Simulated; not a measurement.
SnSb2Te4:
```
CELL_PARAMETERS angstrom
      2.16260     1.24858    13.59432
     -2.16260     1.24858    13.59432
      0.00000    -2.49716    13.59432
ATOMIC_POSITIONS crystal
  Sn 0.00000 0.00000 0.00000
  Sb 0.57266 0.57266 0.57266
  Sb 0.42734 0.42734 0.42734
  Te 0.86486 0.86486 0.86486
  Te 0.13514 0.13514 0.13514
  Te 0.71279 0.71279 0.71279
  Te 0.28721 0.28721 0.28721
```

Relaxed with PBE+D3(BJ). Special points in fractions of this cell's reciprocal vectors: Γ (0.000, 0.000, 0.000); T (0.500, 0.500, 0.500); H2 (0.828, 0.172, 0.500); H0 (0.500, -0.172, 0.172); L (0.500, 0.000, 0.000); S0 (0.336, -0.336, 0.000); S2 (0.664, 0.000, 0.336); F (0.500, 0.000, 0.500).

Problem. List the band energies nearest the Fermi level at these points for PBE+D3(BJ) in a plane-wave PAW code.

Solution. In eV from the Fermi level; about four levels below and three above (degenerate sets whole), none deeper than 8.9 eV; points with the same levels are listed once.

```json
[
 {"k": "Γ", "below": "-1.65 -1.65 -0.89 -0.49", "above": "0.49 0.55 0.55"},
 {"k": "T", "below": "-1.49 -1.49 -1.26 0.00", "above": "0.00 0.18 0.18"},
 {"k": "H2", "below": "-2.69 -1.70 -1.34 -0.87", "above": "0.65 1.25 1.30"},
 {"k": "L", "below": "-2.02 -2.00 -1.71 -0.98", "above": "0.30 1.02 1.23"},
 {"k": "S0", "below": "-2.45 -1.93 -1.15 -0.99", "above": "0.81 0.87 1.81"},
 {"k": "F", "below": "-2.74 -2.38 -1.54 -0.57", "above": "0.16 0.48 1.69"}
]
```

Space group R-3m. The first step of the workflow began from a Materials Project structure, measured or hypothetical; the Crystallography Open Database files this formula in space group No. 166, but the cells were not matched. Whether it is the stable phase at ambient conditions was not checked. Symmetry was held in the PBE+D3(BJ) relaxation; its stability against distortions is not shown here. The Fermi level of a semimetal is unsure by some 0.05 eV on such meshes. Scalar-relativistic: spin–orbit coupling is off unless named, which matters more the heavier the elements.

Potentials: the later of the program's two PAW sets.
